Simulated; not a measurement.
A generated cell, not matched to a known phase here, of CoS: P2₁3 (No. 198), cP8; a = 4.562 Å, b = 4.562 Å, c = 4.562 Å, α = 90.00°, β = 90.00°, γ = 90.00°; Co 4a (0.205, 0.205, 0.205); S 4a (0.780, 0.780, 0.780). Level of theory: PBEsol (plane waves to 420 eV, PAW, scalar-relativistic). Element references, the lowest calculated here: Co (P6₃/mmc, ferromagnetic), S (Fddd).

Total energies (eV/atom, σ → 0; comparable only within this code, potentials and settings):

| phase | E (eV/atom) |
|---|---|
| CoS (P2₁3) | -2989.165 |
| Co (P6₃/mmc) | -5092.993 |
| S (Fddd) | -884.892 |

Question: What is the formation energy of this P2₁3 form of CoS from the elements?

Answer: E_f = -2989.165 − [1 × (-5092.993) + 1 × (-884.892)] / 2 = -0.22 eV/atom (-0.4 eV per formula unit).

A lower structure of this composition may exist.

Static energies, no anion corrections, no zero-point energy. Values are rounded to 0.01 eV/atom. Not shown to be the ambient phase of their composition (a lower form may be missing, and a cell relaxed within its start's symmetry can be a saddle point): CoS (P2₁3). The compounds carry no spin polarisation. A magnetic state may lie lower.
